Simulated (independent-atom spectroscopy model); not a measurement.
## X-ray reflectivity of Pd / WO₃ / In / NbN / MgO

Simulated: specular X-ray reflectivity by Parratt recursion with Névot-Croce roughness and Henke factors; no beam divergence or background; θ is the grazing angle of incidence, not 2θ. Photon energy 6930.3 eV; layers from the top.

```tsv
layer	density (g/cm³)	thickness (nm)	roughness of its top (nm)
Pd	12.01	49	0.68
WO₃	6.69	26.6	0.25
In	6.28	43.4	0.2
NbN	7.75	1.82	0.26
MgO	3.58	substrate	0.57
```

```
θ (°)  log₁₀ R
 0.06    -0.01
 0.07    -0.01
 0.08    -0.02
 0.09    -0.02
  0.1    -0.02
 0.11    -0.02
 0.12    -0.02
 0.13    -0.02
 0.14    -0.03
 0.15    -0.03
 0.16    -0.03
 0.17    -0.03
 0.18    -0.04
 0.19    -0.04
  0.2    -0.04
 0.21    -0.04
 0.22    -0.04
 0.23    -0.05
 0.24    -0.05
 0.25    -0.05
 0.26    -0.05
 0.27    -0.06
 0.28    -0.06
 0.29    -0.06
  0.3    -0.07
 0.31    -0.07
 0.32    -0.07
 0.33    -0.08
 0.34    -0.08
 0.35    -0.08
 0.36    -0.09
 0.37    -0.09
 0.38    -0.10
 0.39    -0.10
  0.4    -0.11
 0.41    -0.11
 0.42    -0.12
 0.43    -0.13
 0.44    -0.14
 0.45    -0.15
 0.46    -0.16
 0.47    -0.17
 0.48    -0.18
 0.49    -0.20
  0.5    -0.22
 0.51    -0.25
 0.52    -0.28
 0.53    -0.33
 0.54    -0.39
 0.55    -0.46
```

The reflectivity stays below one half from 0.53° on. Away from its ends the grid shows no minima deeper than 0.02 in log₁₀ R, and log₁₀ R is -0.5 at 0.55°.
